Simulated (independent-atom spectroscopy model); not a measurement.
**Microprobe k-ratios of FeMoClO₄**

Material: FeMoClO₄, density 3.669 g/cm³ (from a cell in the Crystallography Open Database). k-ratios are calculated against notional pure-element standards by Monte Carlo with 8000 tracks; absorption is included, secondary fluorescence is not, and H to Be give no line. Absorption of lines under 1 keV comes from tables that are poor there, so their k-ratios are uncertain by tens of per cent; lines near an edge of the matrix are ill-defined too.

Beam 15 keV at normal incidence, take-off angle 40°.

| line | mass share (%) | k-ratio | k / mass fraction | escaping fraction | mean depth (nm) |
| --- | --- | --- | --- | --- | --- |
| Fe Kα | 22.2 | 0.210 | 0.94 | 0.97 | 350 |
| Mo Lα | 38.2 | 0.336 | 0.88 | 0.84 | 460 |
| Cl Kα | 14.1 | 0.121 | 0.86 | 0.79 | 450 |
| O Kα | 25.5 | 0.0780 | 0.31 | 0.17 | 520 |

Run: 0.63 s of CPU time on 1 thread of Intel(R) Xeon(R) Processor @ 2.60GHz (shared host), peak memory 0.87 GiB. The time includes the standards where they had not yet been cached.
